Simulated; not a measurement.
With r²SCAN (plane waves, PAW), CsCl in the rock salt structure (Fm-3m) relaxes to a = 7.007 Å. Cs has 6 nearest neighbours from 3.50 Å (octahedral); Cl has 6 nearest neighbours from 3.50 Å (octahedral). Against the elements it lies at -2.19 eV/atom, with no fitted shifts.

It is gapped at this level: 5.48 eV (smallest direct gap 5.51 eV). The valence maximum lies at X and the conduction minimum at Γ. HSE06 on the same cell gives 6.17 eV. Gap from r²SCAN with spin–orbit coupling: 5.41 eV. The electron mass is 0.42 mₑ (isotropic).

An equation-of-state fit gives a bulk modulus of 14.3 GPa. Bader charges are Cs +0.86, Cl -0.86 e.

The first step of the workflow began from a Materials Project structure, measured or hypothetical; the Crystallography Open Database files this formula in space group No. 225, but the cells were not matched. It is not the phase usual at ambient conditions (space group No. 221). The cell was relaxed with r²SCAN under the symmetry of its start; its stability against distortions is not shown here. The references are the lowest solids computed at this level, not always the standard phases (solids in place of the gases). Spin–orbit coupling is left out wherever it is not named.

Potentials: the later of the program's two PAW sets.
